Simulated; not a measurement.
Here is the system:

HgS:
```cif
data_Hg4S4
_chemical_formula_sum 'S4 Hg4'
_space_group_name_H-M_alt 'F-43m'
_space_group_IT_number 216
_space_group_name_Hall 'F -4 2 3'
_cell_length_a 5.92326
_cell_length_b 5.92326
_cell_length_c 5.92326
_cell_angle_alpha 90.000
_cell_angle_beta 90.000
_cell_angle_gamma 90.000
loop_
_atom_site_label
_atom_site_type_symbol
_atom_site_symmetry_multiplicity
_atom_site_Wyckoff_symbol
_atom_site_fract_x
_atom_site_fract_y
_atom_site_fract_z
_atom_site_occupancy
S1 S 4 c 0.25000 0.25000 0.25000 1
Hg1 Hg 4 a 0.00000 0.00000 0.00000 1
```
(The calculation used a cell of 2 atoms; values per cell refer to that cell.)

This is the HSE06-relaxed structure.

Question: All from HSE06 in a plane-wave PAW code, unless another level is named. Give the band gap.

Answer: 0.37 eV (direct).

Question: Predict the valence-band maximum.

Answer: at Γ.

The HSE06 relaxation kept the symmetry of its start. The hybrid was solved on a coarse mesh, the path and, where they were found, the r²SCAN edge points; its band edges are the extreme levels among these. Scalar-relativistic: spin–orbit coupling is off unless named, which matters more the heavier the elements.

Potentials: the later of the program's two PAW sets.
